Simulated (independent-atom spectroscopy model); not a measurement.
**Angle-resolved photoemission from 0.5 nm Au on SrTiO₃**

Calculated: angle-resolved photoelectron peak ratio of a uniform film on a substrate, with effective attenuation lengths from TPP-2M inelastic mean free paths (nominal band gaps) corrected for elastic scattering by the single-scattering albedo, Dirac-Hartree-Slater cross sections, magic-angle geometry in the dipole approximation. Angles are from the surface normal. Film Au (18.66 g/cm³) on SrTiO₃ (5.12 g/cm³), photon energy 1486.7 eV, peaks Au 4d5/2 (film) and O 1s (substrate).

Attenuation lengths: 1.06 nm for the film peak in the film, 0.918 nm for the substrate peak in the film and 1.58 nm in the substrate.

The ratio is R = R∞·[1 − exp(−d/(L_f cos θ))]/exp(−d/(L_s cos θ)), with L_f and L_s the first two lengths and R∞ = 3.055 the ratio of the bulk signals, which holds the third.

```
emission angle (°)  film/substrate ratio
                 0                  1.99
                10                  2.03
                20                  2.16
                30                  2.41
                40                  2.87
                45                  3.22
                50                  3.71
                55                  4.43
```
